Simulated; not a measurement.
CoH$_{2}$Si$_{2}$:
```
CELL_PARAMETERS angstrom
      3.96782     0.00000     0.00000
     -1.98391     3.43623     0.00000
      0.00000     0.00000    34.00000
ATOMIC_POSITIONS crystal
  H  0.33333 0.66667 0.44167
  Si 0.33333 0.66667 0.48616
  Co 0.00000 0.00000 0.50000
  Si 0.66667 0.33333 0.51384
  H  0.66667 0.33333 0.55833
```
The run is spin-polarised; directions of the spins, atom by atom: 0 0 ↓ 0 0.
The layer is periodic in x and y and isolated along z.

Relaxed with PBE. Special points in fractions of this cell's reciprocal vectors: Γ (0.000, 0.000, 0.000); M (0.500, 0.000, 0.000); K (0.333, 0.333, 0.000).

Problem. List the band energies nearest the Fermi level at these points for DFT-PBE with PAW potentials.

Solution. In eV from the Fermi level; about four levels below and three above (degenerate sets whole), none deeper than 8.9 eV; points with the same levels are listed once.

| k | below | above |
|---|---|---|
| Γ ↑ | -3.89 -3.89 -0.89 -0.89 | 0.34 0.98 1.24 1.24 |
| M ↑ | -1.76 -0.97 -0.92 -0.02 | 1.43 2.60 4.25 |
| K ↑ | -1.59 -1.59 -0.73 -0.73 -0.08 | 1.48 4.10 4.10 |
| Γ ↓ | -4.06 -4.06 -1.23 -1.23 -1.01 | 0.98 1.26 1.26 |
| M ↓ | -2.13 -1.58 -1.33 -1.02 | 1.34 2.31 4.14 |
| K ↓ | -1.95 -1.95 -1.47 -1.05 -1.05 | 1.36 4.04 4.04 |

Space group P-3m1 (H-capped MSi2 (111) trilayer-type). The layer was typed in or built on a layer type; whether it exists free-standing was not checked. The cell was relaxed with PBE under the symmetry of its start; whether a distortion lowers the energy is not shown. The final state is ferromagnetic, chosen from 3 collinear starts compared on coarse meshes (ties went to the first, and starts can fall back to one state), not a proven ground state.

Potentials: the later of the program's two PAW sets.
